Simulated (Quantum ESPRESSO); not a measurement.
```
SnCl6H8N2
1.0
    0.00000     5.06842     5.06842
    5.06842     0.00000     5.06842
    5.06842     5.06842     0.00000
Sn H N Cl
1 8 2 6
Cartesian
  0.00000   0.00000   0.00000
  7.01145   7.01145   8.19381
  3.12539   3.12539   1.94303
  3.12539   1.94303   3.12539
  7.01145   8.19381   7.01145
  8.19381   8.19381   8.19381
  1.94303   1.94303   1.94303
  1.94303   3.12539   3.12539
  8.19381   7.01145   7.01145
  7.60263   7.60263   7.60263
  2.53421   2.53421   2.53421
  5.06842   5.06842   7.69680
  5.06842   5.06842   2.44004
  7.69680   5.06842   5.06842
  2.44004   5.06842   5.06842
  5.06842   7.69680   5.06842
  5.06842   2.44004   5.06842
```
The cell comes from the Materials Project (a computed structure). It is SnH8(NCl3)2 in Fm-3m; whether this form has been observed was not checked. Stability against distortions was not tested. Forces on the atoms reach 0.21 eV/Å at this level.

A lattice sum over point charges, one formal value an element (Sn +4, H +1, N -3, Cl -1), with no Sternheimer factor, costs far less than a self-consistent run. Taken along the main axis of each site's self-consistent tensor, it gives:

```tsv
site	V along that axis, point charges (a.u.)
H (atoms 2, 3, 4, 5, 6, 7, …)	-0.711
Cl (atoms 12, 13, 14, 15, 16, 17)	0.058
```

### Question
How do the values of PBE PAW (JTH datasets; density from pw.x of a modified build of Quantum ESPRESSO, gradients reconstructed from it by a script) compare?

### Answer
```csv
site,"Vzz, PAW (a.u.)",PAW over point charges
H,0.328,-0.5
Cl,1.612,28
```
Along that axis the sign differs on H.  Cores are frozen. Against all-electron runs on small test molecules, this scheme's |Vzz| missed by −3 to +1 % on H, −3 to −9 % on Cl.
